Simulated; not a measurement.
InPt3 as a host for H

The calculation used DFT PBE, scalar-relativistic, plane waves, PAW.

Settings: cutoff 420 eV, Γ-centred mesh 10×10×10 on the computed 4-atom cell, Gaussian smearing of 0.10 eV; no spin polarisation for the host; each changed cell takes a mesh and smearing chosen by its own gap and starts from the host's moments or customary ones, or runs without spin. Cells and atoms are relaxed to the nearest stationary point that keeps the symmetry of their start (forces under 0.02 to 0.04 eV/Å, stress under 0.1 to 0.2 GPa); energies are at zero smearing, without zero-point or thermal terms.

Relaxed host (gap on the mesh 0 eV):

```
In Pt
1.0
     4.04902    0.00000    0.00000
     0.00000    4.04902    0.00000
     0.00000    0.00000    4.04902
In Pt
1 3
Direct
  0.00000 0.00000 0.00000
  0.50000 0.50000 0.00000
  0.00000 0.50000 0.50000
  0.50000 0.00000 0.50000
```

Cases: (1) 1 H in a 1×1×1 repeat of the cell, at (0.500 0.500 0.500) in fractions of that repeat, 2.02 Å from the nearest atom of the relaxed host; (2) 3 H in a 1×1×1 repeat of the cell, at (0.000 0.000 0.500), (0.500 0.000 0.000), (0.000 0.500 0.000) in fractions of that repeat, 2.02 Å from the nearest atom of the relaxed host; (3) 1 H in a 2×1×1 repeat of the cell, at (0.250 0.500 0.500) in fractions of that repeat, 2.02 Å from the nearest atom of the relaxed host; (4) 1 H in a 2×1×1 repeat of the cell, at (0.000 0.000 0.500) in fractions of that repeat, 2.02 Å from the nearest atom of the relaxed host.

Q: Give the energy per H taken from half an H2 molecule (negative: uptake is favourable), the swelling and the final surroundings.

A:
```csv
case,formula,energy per H (eV),ΔV (%),principal strains (%),nearest host atoms of the first H
1,InHPt3,0.24,+4.7,+1.5 +1.5 +1.5,6 (Pt) from 2.06 Å
2,InH3Pt3,1.29,+15.0,+4.8 +4.8 +4.8,6 (InPt) from 2.12 Å
3,In2HPt6,0.20,+2.3,+0.8 +0.8 +0.7,6 (Pt) from 2.04 Å
4,In2HPt6,0.92,+2.6,+5.8 -1.2 -1.9,6 (InPt) from 2.00 Å
```

Each ion keeps what symmetry its start has, so a lower place off a symmetric site can be missed, above all for H.

Relaxed structure of case 3, the lowest per ion:

```xyz
9
Lattice="8.1516 0.0000 0.0000 0.0000 4.0825 0.0000 0.0000 0.0000 4.0825" Properties=species:S:1:pos:R:3 pbc="T T T"
In    4.1042    0.0000    0.0000
In   -0.0284    0.0000    0.0000
Pt    2.0379    2.0413    0.0000
Pt    6.1137    2.0413    0.0000
Pt   -0.0455    2.0413    2.0413
Pt    4.1213    2.0413    2.0413
Pt    2.0379    0.0000    2.0413
Pt    6.1137    0.0000    2.0413
H     2.0379    2.0413    2.0413
```

Spin-orbit coupling is left out.

Cost: 5 runs of about 3.3 core-minutes in all, on Intel Xeon Platinum 8559C (Emerald Rapids) (shared hosts).